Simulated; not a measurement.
A stacking polytype of diamond (sp³-bonded C, not rhombohedral graphite) in space group R-3m (No. 166; Pearson symbol hR14) at seven volumes, the unnamed program at the r²SCAN level (PAW), shape and atoms relaxed at each. One row is withheld.

```json
[
 {"V (Å³/atom)": "5.136", "P (GPa)": "50.46", "gap on the k-mesh (eV)": "4.89"},
 {"V (Å³/atom)": "5.306", "P (GPa)": "?", "gap on the k-mesh (eV)": "?"},
 {"V (Å³/atom)": "5.475", "P (GPa)": "14.51", "gap on the k-mesh (eV)": "4.72"},
 {"V (Å³/atom)": "5.644", "P (GPa)": "-0.01", "gap on the k-mesh (eV)": "4.65"},
 {"V (Å³/atom)": "5.814", "P (GPa)": "-12.63", "gap on the k-mesh (eV)": "4.57"},
 {"V (Å³/atom)": "5.983", "P (GPa)": "-23.61", "gap on the k-mesh (eV)": "4.50"},
 {"V (Å³/atom)": "6.152", "P (GPa)": "-33.14", "gap on the k-mesh (eV)": "4.43"}
]
```

Problem. Fit the shown pressures and predict the withheld one.

Solution. P = (3/2)B₀(x^(7/2) − x^(5/2))[1 + (3/4)(B′ − 4)(x − 1)] with x = (V₀/V)^(2/3). Least squares on the six rows gives V₀ = 5.644 Å³/atom, B₀ = 450 GPa, B′ = 3.65. At V = 5.306, x = 1.0420 and P = 31.10 GPa. The run itself gave 31.22 GPa.

Problem. Do the same for the gap.

Solution. A parabola in y = ln(V/V₀) gives E_g = 4.65 + (-2.5)y + (0)y² eV; at y = -0.0618 that is 4.80 eV. The run gave 4.80 eV.

The start of the workflow was typed in or built on a structure type; the Crystallography Open Database files this formula in space group No. 166, but the cells were not matched. It is not the phase usual at ambient conditions (space group No. 194, 227). The r²SCAN relaxation kept the symmetry of its start; whether a distortion lowers the energy is not shown.

Potentials: the later of the program's two PAW sets.
